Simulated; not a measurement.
# Calculated with an electronic-structure code: AlAg2, relaxation

Run with:

```bash
dft run input.yaml --threads 2 --pin off --max-ram 3584MiB --backend cpu --events-out ev --progress --plain --runs-dir out
```

Input:

```yaml
crystal:
  lattice:
    - [0.0, 3.798717, 3.798717]
    - [3.798717, 0.0, 3.798717]
    - [3.798717, 3.798717, 0.0]
  atoms:
    - { symbol: Ag, position: [0.625, 0.625, 0.625] }
    - { symbol: Ag, position: [0.125, 0.625, 0.625] }
    - { symbol: Ag, position: [0.625, 0.625, 0.125] }
    - { symbol: Ag, position: [0.625, 0.125, 0.625] }
    - { symbol: Al, position: [0.0, 0.0, 0.0] }
    - { symbol: Al, position: [0.25, 0.25, 0.25] }
  symmetry: { tolerance: 0.0003 }
kpoints:
  mp_grid: { grid: [8, 8, 8], shift: [0, 0, 0] }
magnetization:
  spin_polarized: false
scf:
  occupations: { method: fermi_dirac }
  lower_state_search: "off"
hamiltonian:
  pseudopotentials: { kind: paw }
  xc: r2scan
basis:
  ecutwfc: 500
  fft_grid_basis: typed
relax:
  max_steps: 80
  cell: { p_target: 0.0 }
output:
  forces: true
  stress: true
  eigenvalues: true
  bader: true
  populations: true
  elf: true
  write_potential: true
  volumetric_format: npy
  dos:
    e_range: [-12, 8]
    de: 0.05
    projected: { site_lists: { Ag: [Ag], Al: [Al] } }
  write_density: true
checkpoint:
  read: saved_state
```

Origin of the cell: a known structure type with other elements, at an estimated volume, so it need not be a known compound.

The smearing width isn't typed, so it takes its default of 0.1 eV.

The saved state is a converged single point of the same cell.

Steps («new basis» is an SCF on plane waves selected anew at the same cell):

| step | ΔF (meV/atom) | max force component (eV/Å) | P (GPa) | volume (Å³) | SCF iterations | step was |
| --- | --- | --- | --- | --- | --- | --- |
| 1 | 0.0 | 0.000 | 0.05 | 109.63 | 6 | accepted |
| 2 | 0.0 | 0.000 | -0.02 | 109.72 | 5 | accepted |
| 3 | 0.0 | 0.000 | -0.02 | 109.72 | 4 | new basis |

Step 1, with forces in eV/Å:

```xyz
6
Lattice="0.000 3.799 3.799 3.799 0.000 3.799 3.799 3.799 0.000" Properties=species:S:1:pos:R:3:forces:R:3 pbc="T T T" step=1
Ag    4.748    4.748    4.748    0.000    0.000    0.000
Ag    4.748    2.849    2.849    0.000    0.000    0.000
Ag    2.849    2.849    4.748    0.000    0.000    0.000
Ag    2.849    4.748    2.849    0.000    0.000    0.000
Al    0.000    0.000    0.000    0.000    0.000    0.000
Al    1.899    1.899    1.899    0.000    0.000    0.000
```

Step 3, with forces in eV/Å:

```xyz
6
Lattice="0.000 3.800 3.800 3.800 0.000 3.800 3.800 3.800 0.000" Properties=species:S:1:pos:R:3:forces:R:3 pbc="T T T" step=3
Ag    4.750    4.750    4.750    0.000    0.000    0.000
Ag    4.750    2.850    2.850    0.000    0.000    0.000
Ag    2.850    2.850    4.750    0.000    0.000    0.000
Ag    2.850    4.750    2.850    0.000    0.000    0.000
Al    0.000    0.000    0.000    0.000    0.000    0.000
Al    1.900    1.900    1.900    0.000    0.000    0.000
```

```yaml
Free_energy_lowered_by: 0.0 meV/atom
Volume_change: 0.08 %
Final_pressure: -0.02 GPa
Relaxation_steps_listed: 3
```

Caveats: the relaxation held the start's symmetry, so the end may be a saddle point.

Time: 71 s of wall time on 2 CPU thread(s) of a shared host, from a saved density.
